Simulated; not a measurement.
AlNi$_{3}$:
```
CELL_PARAMETERS angstrom
      3.52631     0.00000     0.00000
      0.00000     3.52631     0.00000
      0.00000     0.00000     3.52631
ATOMIC_POSITIONS crystal
  Al 0.00000 0.00000 0.00000
  Ni 0.00000 0.50000 0.50000
  Ni 0.50000 0.00000 0.50000
  Ni 0.50000 0.50000 0.00000
```
The run started spin-polarised and ended ferromagnetic.

Relaxed with r²SCAN.

**Question.** Tabulate the valence density and the electron localisation function along the shortest Al–Ni contact (2.49 Å), plane-wave PAW r²SCAN.

**Answer.** 

```
distance from Al (Å)  density (e/Å³)   ELF
--------------------  --------------  ----
0.25                            0.06  0.07
0.37                            0.07  0.01
0.50                            0.10  0.02
0.62                            0.14  0.10
0.75                            0.19  0.27
0.87                            0.23  0.42
1.00                            0.26  0.48
1.12                            0.28  0.46
1.25                            0.30  0.38
1.37                            0.35  0.28
1.50                            0.46  0.22
1.62                            0.72  0.22
1.75                            1.50  0.26
1.87                            3.46  0.31
1.99                            8.15  0.38
2.12                           18.12  0.47
2.24                           34.49  0.59
```

The density is the valence pseudo-density with augmentation charge, so density and ELF within about 1 Å of a nucleus are not all-electron values.

Space group Pm-3m (Cu3Au type). The r²SCAN relaxation kept the symmetry of its start. Spin order of the final state: ferromagnetic, the only order run, not a proven ground state. Other orbital occupations within this spin state were not tried. For itinerant 3d metals, meta-GGAs of the SCAN family and hybrids are commonly reported to give too large moments.

Potentials: the later of the program's two PAW sets.
